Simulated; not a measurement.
A starting guess for MoS₂:

```
CELL_PARAMETERS angstrom
      0.00000     2.98875     2.98875
      2.98875     0.00000     2.98875
      2.98875     2.98875     0.00000
ATOMIC_POSITIONS crystal
  Mo 0.00000 0.00000 0.00000
  S  0.25000 0.25000 0.25000
  S  0.75000 0.75000 0.75000
```

What pressure does PBEsol (plane waves, PAW) find here?

-11.6 GPa.

Cell and atoms are relaxed under the start's symmetry. What changes?

The volume shrinks by 9.0 % and the energy changes by -63 meV/atom; space group Fm-3m. Structure at the end of this first relaxation, on a coarse k-mesh:
```
CELL_PARAMETERS angstrom
      0.00000     2.89624     2.89624
      2.89624     0.00000     2.89624
      2.89624     2.89624     0.00000
ATOMIC_POSITIONS crystal
  Mo 0.00000 0.00000 0.00000
  S  0.25000 0.25000 0.25000
  S  0.75000 0.75000 0.75000
```

A made-up cell: these elements were put on the sites of a structure type; neither database checked (COD, Materials Project) lists it. It is not the phase usual at ambient conditions (space group No. 160, 194). The PBEsol relaxation kept the symmetry of its start; whether a distortion lowers the energy is not shown. The run is not spin-polarised.

Potentials: the earlier of the program's two PAW sets. The files were generated under PBE; for other functionals the program regenerates the frozen cores, and for LDA and PBEsol the local potential too.
